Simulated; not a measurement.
A generated cell, not matched to a known phase here, of Be₄SbTe₃: P-4m2 (No. 115), tP8; a = 3.9061 Å, b = 3.9061 Å, c = 11.7928 Å, α = 90.00°, β = 90.00°, γ = 90.00°; Te 1d (0.000, 0.000, 0.500); Te 2f (0.500, 0.500, 0.255); Sb 1a (0.000, 0.000, 0.000); Be 2g (0.000, 0.500, 0.134); Be 2g (0.500, 0.000, 0.378). Method: r2SCAN (plane waves to 500 eV, PAW, scalar-relativistic). Element references, the lowest calculated here: Sb (R-3m), Be (P6₃/mmc), Te (P3₁21).

Total energies (eV/atom, σ → 0; comparable only within this code, potentials and settings):

| phase | E (eV/atom) |
|---|---|
| Be4SbTe3 (P-4m2) | -3482.386 |
| Sb (R-3m) | -6499.126 |
| Be (P6₃/mmc) | -93.338 |
| Te (P3₁21) | -6994.823 |

Task: What is the formation energy of this P-4m2 form of Be4SbTe3 from the elements?

Result: E_f = -3482.386 − [4 × (-93.338) + 1 × (-6499.126) + 3 × (-6994.823)] / 8 = -0.27 eV/atom (-2.1 eV per formula unit).

A lower structure of this composition may exist.

Static energies, no anion corrections, no zero-point energy. Values are rounded to 0.01 eV/atom. Not shown to be the ambient phase of their composition (a lower form may be missing, and a cell relaxed within its start's symmetry can be a saddle point): Be4SbTe3 (P-4m2). Spin-orbit coupling is missing from these energies, which matters for elements this heavy. The compounds carry no spin polarisation. The relaxed primitive cell holds an odd number of electrons. A magnetic state may lie lower.
